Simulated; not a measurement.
InSb₃ and its competing phases

Computed with an electronic-structure code, DFT PBE, scalar-relativistic, plane waves, PAW. Settings: cutoff 420 eV, Γ-centred meshes spaced at most about 0.3 Å⁻¹, and about 0.25 Å⁻¹ or finer for metals (2π included), Gaussian smearing. No spin polarisation.

Energies over the elements count from the elements' standard structures at the same level, with no fitted energy shifts.

These are static total energies at zero pressure. No dispersion correction is applied, so the spacing and binding between layers, chains or molecules are poorly described (InSb3 P4/mmm). Spin–orbit coupling, which can matter for Sb, is left out.

The competitors are the elements and 5 reference phases of this chemical system (from databases or known types: In2Sb, In3Sb, In5Sb3, InSb, InSb3), relaxed at the same level; other known phases may be missing.

The candidate was reached from: random cell.

```yaml
crystal:
  lattice:
    - [3.11353, 0.00000, 0.00000]
    - [0.00000, 3.11353, 0.00000]
    - [0.00000, 0.00000, 12.01238]
  atoms:
    - { symbol: In, position: [0.00000, 0.00000, 0.00000] }
    - { symbol: Sb, position: [0.50000, 0.50000, 0.50000] }
    - { symbol: Sb, position: [0.00000, 0.00000, 0.74691] }
    - { symbol: Sb, position: [0.00000, 0.00000, 0.25309] }
```

**Question.** Into what would it decompose?

**Answer.** Its formation energy is 0.202 eV/atom. The lowest competing mixture at this composition is this:

| phase | space group | source | share of atoms | ΔE_f (eV/atom) |
| --- | --- | --- | --- | --- |
| Sb | - | element | 0.5000 | -0.0015 |
| InSb | F-43m (No. 216) | COD | 0.5000 | -0.128 |

The lowest database cell of Sb (-0.0015) lies slightly below the reference, hence the non-zero entry.

The mixture lies at -0.065 eV/atom, and the candidate lies 0.27 eV/atom above it. The candidate matches no cell in the subsets of the Crystallography Open Database and the Materials Project at hand. The margin is far too high for a likely synthesis.
